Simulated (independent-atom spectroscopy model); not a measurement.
**X-ray fluorescence of NaEuCu₂F₈**

Material: NaEuCu₂F₈, density 4.778 g/cm³ (from a DFT-relaxed cell). Calculated with the Sherman equation for a thick sample under monochromatic light: primary fluorescence only, ideal detector. Only a fixed set of main lines is modelled (Kα, Kβ; from Sc Lℓ, Lη, Lα, Lβ1-4,6,15, Lγ1-3; from Gd Mα and Mβ, which are rough), and Siegbahn partners within 80 eV are merged at their weighted mean. Lines under 1 keV or 0.3 % are left out.

Conditions: 20.216 keV photons, incidence 45°, take-off 45° from the surface.

```
energy (keV)  assignment  relative intensity  depth (μm)
       5.177       Eu Lℓ                0.75         7.2
       5.817       Eu Lη                0.40         9.4
       5.843    Eu Lα1,2                24.2         9.5
       6.438      Eu Lβ4                 3.6          12
       6.457      Eu Lβ1                18.6          12
       6.571      Eu Lβ3                 5.5          12
       6.617      Eu Lβ6                0.30          12
       6.844   Eu Lβ2,15                 5.7          13
       7.484      Eu Lγ1                 2.4         9.0
       7.784    Eu Lγ2,3                 1.4         7.8
       8.041    Cu Kα1,2               100.0         8.4
       8.905    Cu Kβ1,3                15.0         9.4
```

The depth is the 1/e sampling depth of each line in this geometry.

No peak is listed for Na, F: its lines are not excited, lie outside the range or fall under the cut.
